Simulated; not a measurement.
An input (plane waves, PAW) for AcTe, relaxed from a CuPt-type start to space group Fm-3m (read at 0.02 Å) that has something wrong with it:

```yaml
crystal:
  lattice:
    - [2.334777566995, 1.347984456803, 3.8079162474]
    - [-2.334777566995, 1.347984456803, 3.8079162474]
    - [0.0, -2.695968913605, 3.8079162474]
  atoms:
    - { symbol: Ac, position: [0.5, 0.5, 0.5], spin: 2.0 }
    - { symbol: Te, position: [0.0, 0.0, 0.0] }
basis:
  ecutwfc: 600
  ecutrho_ratio: 5
kpoints:
  mp_grid: { grid: [8, 8, 8] }
hamiltonian:
  xc: pbesol
scf:
  occupations: { method: gaussian, width: 0.05 }
  max_iter: 60
output:
  forces: true
  stress: true
```

Launched as:
```sh
dft run input.yaml --threads 4 --pin off --max-ram 4096MiB --backend cpu --events-out ev --progress --plain --runs-dir out
```

**Question.** What is wrong with it?

**Answer.** A moment without spin polarisation. Against the sound input: crystal.atoms[0].spin: 2.0 (the cap on iterations is only a precaution).

What the program printed:

```
Error: inconsistent input (magnetization.spin_polarized): false but per-atom `spin:`, `per_species`, `initial_magnetization`, `magnetic_field`, or `spin_locking` is set
```

The input was refused before any iteration.  The run before the change (PBEsol, 600 eV, 8×8×8 mesh) gave:

```tsv
run	P (GPa)	gap on the mesh (eV)	cell moment (μB)	largest force component (eV/Å)
sound	0.0	metal	–	0.000
```

The structure was built from a prototype; whether the compound forms in it isn't claimed.

Of that run: The cell is a metal with an odd number of electrons, and spin polarisation wasn't tried.
